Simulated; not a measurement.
Input file for the unnamed code:

Unnamed-code input:
```yaml
crystal:
  lattice:
    - [3.553312197, 0.0, 0.0]
    - [-1.7766560985, 3.0772586301, 0.0]
    - [0.0, 0.0, 5.8178718038]
  atoms:
    - { symbol: Sn, position: [0.3333333333, 0.6666666667, 0.0002502307] }
    - { symbol: C, position: [0.6666666667, 0.3333333333, 0.1247497693] }
    - { symbol: Sn, position: [0.6666666667, 0.3333333333, 0.5002502307] }
    - { symbol: C, position: [0.3333333333, 0.6666666667, 0.6247497693] }
kpoints:
  mp_grid: { grid: [9, 9, 5] }
  band_path:
    path:
      - [[0.0, 0.0, 0.0], [0.5, 0.0, 0.0], [0.3333333333, 0.3333333333, 0.0], [0.0, 0.0, 0.0], [0.0, 0.0, 0.5], [0.5, 0.0, 0.5], [0.3333333333, 0.3333333333, 0.5], [0.0, 0.0, 0.5]]  # Γ-M-K-Γ-A-L-H-A
      - [[0.5, 0.0, 0.5], [0.5, 0.0, 0.0]]  # L-M
      - [[0.3333333333, 0.3333333333, 0.5], [0.3333333333, 0.3333333333, 0.0]]  # H-K
      - [VBM, CBM]
    npoints: 12
basis: { xc_grid: 2 }
hamiltonian:
  xc: pbesol
  pseudopotentials: { paw: { folder: ./paw }, kind: paw }
scf:
  n_extra_bands: 8
  convergence: { dr2_threshold: 0.0000000001 }
  occupations: { method: fixed }
checkpoint: { write: static.run }
output:
  forces: true
  stress: true
  eigenvalues: true
  cutoff_correction: 700 eV
  dos:
    e_range: [-15.0, 12.0]
    de: 0.05
    nscf_kmesh: { grid: [14, 14, 7] }
    projected: { site_lists: { cell: [C, Sn] } }
```

Output (shortened):

```
Pseudopotentials: kind: paw
Pseudopotential: Sn, paw, valence charge 14
Pseudopotential: C, paw, valence charge 4
Functional definition: PBEsol
Crystal: 4 atoms, lattice volume = 63.615 Å³
Basis set: ecut = 420 eV, 1237 PW (Γ), exchange–correlation on 48×48×80 points (8 copies of the dense FFT grid, shifted against one another)
Bands: 26, of which v1, the nominal top of the filled ones, is band 18 counted from 1 (17 counted from 0)
Symmetry: 12 space group operations
Space group: P63mc (ITA 186), of the structure as read, at distance tolerance 4.0e-5 Å
k-points: 36 of 405 (time reversal used)
PAW frozen core: Sn, regenerated for the run's functional, and the local potential with it
PAW frozen core: C, regenerated for the run's functional, and the local potential with it
Initial density: superposition of atomic densities (chi_scale 0.1, normalization cell, long waves kept (reshape's long-wave potential 0.00 eV rms))
Initial wavefunctions: pseudopotential atomic-orbital guess
Eigensolver: davidson
Functional: x = pbesol(κ = 0.804, μ = 0.12345679012345678), c = pbesol(β = 0.046)
SCF iter   1: F=—  HF=-12392.183283 eV  |F-HF|=—  |Δ(HF+E_count)|=         —  Δρ=8.84e-2  dr2=7.89e0  ethr=3.10e-3  ⟨swp⟩=5.0  Hψ=3671  notcnv=0  defer=210
all-band conjugate gradients solve this SCF's bands
preconditioner: auto → Resta (q_TF=auto, 2.481 Å⁻¹)
SCF iter   2: F=—  HF=-12390.056548 eV  |F-HF|=—  |Δ(HF+E_count)|=    2.13e0  Δρ=2.69e-2  dr2=3.58e-1  ethr=3.10e-3  ⟨swp⟩=3.0  Hψ=1753  notcnv=0  defer=211
SCF iter   3: F=—  HF=-12389.999649 eV  |F-HF|=—  |Δ(HF+E_count)|=   5.69e-2  Δρ=1.39e-2  dr2=9.46e-2  ethr=9.94e-4  ⟨swp⟩=1.7  Hψ=937  notcnv=0  defer=214
SCF iter   4: F=—  HF=-12389.986186 eV  |F-HF|=—  |Δ(HF+E_count)|=   1.35e-2  Δρ=1.23e-3  dr2=1.10e-3  ethr=2.63e-4  ⟨swp⟩=2.4  Hψ=1016  notcnv=0  defer=213
SCF iter   5: F=—  HF=-12389.986625 eV  |F-HF|=—  |Δ(HF+E_count)|=   4.39e-4  Δρ=5.80e-4  dr2=1.66e-4  ethr=3.05e-6  ⟨swp⟩=2.0  Hψ=1560  notcnv=0  defer=214
SCF iter   6: F=—  HF=-12389.986756 eV  |F-HF|=—  |Δ(HF+E_count)|=   1.31e-4  Δρ=6.73e-5  dr2=2.91e-6  ethr=4.61e-7  ⟨swp⟩=2.0  Hψ=1117  notcnv=0  defer=202
SCF iter   7: F=—  HF=-12389.986738 eV  |F-HF|=—  |Δ(HF+E_count)|=   1.82e-5  Δρ=1.52e-5  dr2=1.14e-7  ethr=8.10e-9  ⟨swp⟩=2.0  Hψ=1185  notcnv=0  defer=98
SCF iter   8: F=—  HF=-12389.986738 eV  |F-HF|=—  |Δ(HF+E_count)|=   1.55e-7  Δρ=1.88e-6  dr2=2.07e-9  ethr=3.18e-10  ⟨swp⟩=2.0  Hψ=1096  notcnv=0  defer=98
SCF iter   9: F=-12389.986738 eV  HF=-12389.986738 eV  |F-HF|=7.28e-12  |Δ(HF+E_count)|=   1.50e-9  Δρ=2.95e-7  dr2=4.34e-11  ethr=1.00e-12  ⟨swp⟩=12.2  Hψ=5831  notcnv=0
SCF 1 converged in 9 iterations: F = -12389.986738 eV  dr2 = 4.34e-11
NSCF: frozen V_eff on 28 k-points
NSCF: frozen V_eff on 28 k-points
NSCF: frozen V_eff on 25 k-points
NSCF: frozen V_eff on 3 k-points
NSCF: frozen V_eff on 3 k-points
NSCF: frozen V_eff on 3 k-points
NSCF: frozen V_eff on 3 k-points
NSCF: frozen V_eff on 3 k-points
NSCF: frozen V_eff on 3 k-points
NSCF: frozen V_eff on 124 k-points
NSCF: frozen V_eff on 96 k-points
SCF converged after 9 iterations
Free energy (F): -12389.986738 eV
Harris-Foulkes:  -12389.986738 eV  (|F-HF|=7.28e-12)
Internal energy: -12389.986738 eV  (E = F + TS)
E sigma→0 (E₀):  -12389.986738 eV
Estimated correction to a cutoff of 700 eV: -0.004685 eV
Fermi energy:    11.094140 eV
--- Per-component energies (eV) ---
  E_band       = -110.259631
  E_kinetic    = 508.051572
  E_local      = -2130.566170  (includes V_loc(G=0)·N_el)
  E_nonlocal   = 341.635116
  E_hartree    = 1056.916939
  E_xc         = -341.868601
  E_vxc        = -275.561787  (∫ρ·V_xc dr)
  E_paw        = -8787.377043  (= ΣΔE_a)
  E_vpaw       = -667.653002  (= ΣTr[D̂ρ^β])
  E_aug_tail   = 0.000606  (compensation charges beyond the density's cutoff)
  E_ewald      = -3037.391037
  E_core_change = 0.611880  (= ΣΔE_core)
  E_smearing   =  0.000000  (= −TS)
  E_closure    =  0.000000  (closes the sum)
  Σ components = -12389.986738   (vs F -12389.986738, Δ=0.00e0)
  [band-id]    e_kinetic+e_local+e_nonlocal+2·e_hartree+e_vxc+e_vpaw+e_augmentation_tail = -110.259787   (vs E_band -110.259631, Δ=-1.56e-4)
--- Forces (eV/Å), atoms counted from 1 ---
  atom   1  Sn     0.00000000     0.00000000     0.00034684
  atom   2  C      0.00000000     0.00000000    -0.00034803
  atom   3  Sn     0.00000000     0.00000000     0.00034684
  atom   4  C      0.00000000     0.00000000    -0.00034803
  max |Σ_I F_I| component: 2.38e-6 eV/Å
--- Stress (GPa, compression-positive) ---
       -0.000169       0.000000       0.000000
        0.000000      -0.000169       0.000000
        0.000000       0.000000       0.005045
  P = ⅓ Tr σ = 0.0016 GPa (0.016 kbar)
  The stress holds the Pulay correction. Without it, at fixed plane waves, as pw.x and ABINIT print it: P = -0.0941 GPa
  The stress includes an estimate of the error left by incomplete SCF convergence (largest component 0.0001 GPa).
--- Band table (eV; the first three rows and the last of 36) ---
  k-point 0: bands = ["-10.0301", "-9.9914", "-9.9771", "-9.9771", "-9.9526", "-9.9526", "-9.8671", "-9.8671", "-9.8038", "-9.8038", "-2.8898", "-0.0190", "3.3707", "9.8023", "9.8023", "10.9882", "11.0941", "11.0941", "12.0542", "12.8626", "16.7404", "16.7404", "17.2918", "18.2685", "18.6165", "18.6165"]
  k-point 1: bands = ["-10.0257", "-9.9944", "-9.9766", "-9.9766", "-9.9565", "-9.9565", "-9.8592", "-9.8592", "-9.8083", "-9.8083", "-2.7300", "-0.5715", "4.1993", "9.7398", "9.9106", "9.9106", "10.9526", "10.9526", "12.9544", "12.9754", "16.7275", "16.8380", "16.8380", "17.9155", "18.3059", "18.3059"]
  k-point 2: bands = ["-10.0149", "-10.0029", "-9.9731", "-9.9731", "-9.9652", "-9.9652", "-9.8408", "-9.8408", "-9.8216", "-9.8216", "-2.2556", "-1.4951", "5.9144", "7.8661", "10.2071", "10.2071", "10.6031", "10.6031", "13.2825", "13.5166", "16.4138", "17.0967", "17.1566", "17.1566", "17.6930", "17.6930"]
  k-point 35: bands = ["-10.0333", "-10.0333", "-9.9294", "-9.9022", "-9.9022", "-9.8964", "-9.8465", "-9.8395", "-9.8268", "-9.8268", "0.9200", "0.9200", "3.7929", "3.7929", "6.1364", "6.8349", "9.0914", "9.0914", "14.6842", "14.6842", "15.3764", "16.6654", "17.5769", "17.5769", "20.8027", "20.9512"]
  band table: 26 of 26 bands, residual norms ≤ 1.0e-3 eV
```

Cost: around 50 core-seconds (rough) on shared cores.

Space group P6_3mc (wurtzite). The start of the workflow was typed in or built on a structure type; neither database checked (COD, Materials Project) lists it. Its standing as an ambient phase is unchecked. The PBEsol relaxation kept the symmetry of its start; of distortions, only those at the zone centre were tested. Its formation energy is positive at this level, so the cell may be metastable or incomplete. Scalar-relativistic: spin–orbit coupling is off unless named, which matters more the heavier the elements.

Potentials: the earlier of the program's two PAW sets. The files were generated under PBE; for other functionals the program regenerates the frozen cores, and for LDA and PBEsol the local potential too.

The unnamed code is a plane-wave DFT program.
